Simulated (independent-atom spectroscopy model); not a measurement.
## X-ray reflectivity of MgO / Cr / GaN

Simulated: specular X-ray reflectivity by Parratt recursion with Névot-Croce roughness and Henke factors; no beam divergence or background; θ is the grazing angle of incidence, not 2θ. Photon energy 17479.3 eV; layers from the top.

```tsv
layer	density (g/cm³)	thickness (nm)	roughness of its top (nm)
MgO	3.14	10.6	0.3
Cr	6.26	50.7	0.61
GaN	6.15	substrate	0.11
```

(θ (°), log₁₀ R): (0.060, 0.00), (0.070, 0.00), (0.080, 0.00), (0.090, 0.00), (0.100, 0.00), (0.110, -0.01), (0.120, -0.01), (0.130, -0.02), (0.140, -0.03), (0.150, -0.08), (0.160, -0.29), (0.170, -0.99), (0.180, -1.27), (0.190, -1.21), (0.200, -1.36), (0.210, -1.36), (0.220, -1.48), (0.230, -1.60), (0.240, -1.68), (0.250, -1.91), (0.260, -2.06), (0.270, -2.24), (0.280, -2.64), (0.290, -2.93), (0.300, -3.38), (0.310, -6.00), (0.320, -3.90), (0.330, -3.57), (0.340, -3.09), (0.350, -2.93), (0.360, -2.92), (0.370, -2.80), (0.380, -2.75), (0.390, -2.83), (0.400, -2.85), (0.410, -2.85), (0.420, -2.99), (0.430, -3.13), (0.440, -3.19), (0.450, -3.38), (0.460, -3.70), (0.470, -3.86), (0.480, -4.18), (0.490, -4.92), (0.500, -4.51), (0.510, -4.43), (0.520, -4.17), (0.530, -3.86), (0.540, -3.81), (0.550, -3.78), (0.560, -3.65), (0.570, -3.64), (0.580, -3.72), (0.590, -3.71), (0.600, -3.71), (0.610, -3.86), (0.620, -3.98), (0.630, -4.01), (0.640, -4.20), (0.650, -4.50)

The reflectivity stays below one half from 0.17° on. Away from its ends the grid shows 3 minima deeper than 0.02 in log₁₀ R, and log₁₀ R is -4.5 at 0.65°. Above the critical angle this step would barely resolve the fastest fringes.
